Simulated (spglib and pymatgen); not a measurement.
An unreduced description of a crystal follows.

```xyz
2
Lattice="3.2490 0.0000 0.0000 -3.2490 0.0000 3.2490 -3.2490 -3.2490 3.2490" Properties=species:S:1:pos:R:3 pbc="T T T"
Hf    -2.0228    -2.1251     4.7550
Rh    -0.3983    -0.5005     3.1305
```

Q: Find the space group, the conventional cell and the occupied Wyckoff positions.

A: Cubic, point group m-3m, Pearson symbol cP2, CsCl type structure; the primitive cell holds 2 atoms. Sites, in one of the equivalent choices of origin:

Space group Pm-3m (No. 221); a = 3.249 Å, b = 3.249 Å, c = 3.249 Å, α = 90.00°, β = 90.00°, γ = 90.00°

| atom | site | symmetry | x | y | z |
|---|---|---|---|---|---|
| Hf | 1a | m-3m | 0.0000 | 0.0000 | 0.0000 |
| Rh | 1b | m-3m | 0.5000 | 0.5000 | 0.5000 |

The structure is the DFT-relaxed one (GGA, GGA+U or r2SCAN) of Materials Project entry mp-11457. Analysis: spglib and pymatgen, 0.01 Å.
